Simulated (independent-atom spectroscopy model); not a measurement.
Electron backscattering and penetration of LiVO₂F

Material: LiVO₂F, density 3.007 g/cm³ (from a DFT-relaxed cell). Monte Carlo simulation with 6000 electron tracks, free-atom Dirac elastic cross sections and the Joy-Luo stopping power; no straggling, secondaries or channelling.

Beam tilt 70° from the normal.

```
beam (keV)  backscatter coefficient  mean exit energy / beam energy  depth holding 99 % of tracks (nm)  median deposition depth (nm)  radius holding 90 % of exits (nm)
         5                     0.48                            0.75                                240                            56                                180
         7                     0.47                            0.75                                420                           100                                310
        50                     0.48                            0.77                              13000                          3200                               9100
```

Run: 1.0 s of CPU time on 1 thread of Intel(R) Xeon(R) Processor @ 2.60GHz (shared host), peak memory 0.87 GiB.
